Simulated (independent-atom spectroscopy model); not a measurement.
**Angle-resolved photoemission from 1.8 nm Ta on Si**

Simulated: angle-resolved photoelectron peak ratio of a uniform film on a substrate, with effective attenuation lengths from TPP-2M inelastic mean free paths (nominal band gaps) corrected for elastic scattering by the single-scattering albedo, Dirac-Hartree-Slater cross sections, magic-angle geometry in the dipole approximation. Angles are from the surface normal. Film Ta (16.16 g/cm³) on Si (2.33 g/cm³), photon energy 5414.7 eV, peaks Ta 3d5/2 (film) and Si 1s (substrate).

Attenuation lengths: 3.76 nm for the film peak in the film, 3.66 nm for the substrate peak in the film and 6.42 nm in the substrate.

The ratio is R = R∞·[1 − exp(−d/(L_f cos θ))]/exp(−d/(L_s cos θ)), with L_f and L_s the first two lengths and R∞ = 2.183 the ratio of the bulk signals, which holds the third.

```csv
emission angle (°),film/substrate ratio
0,1.36
10,1.38
20,1.47
30,1.64
40,1.93
45,2.15
50,2.46
55,2.91
```
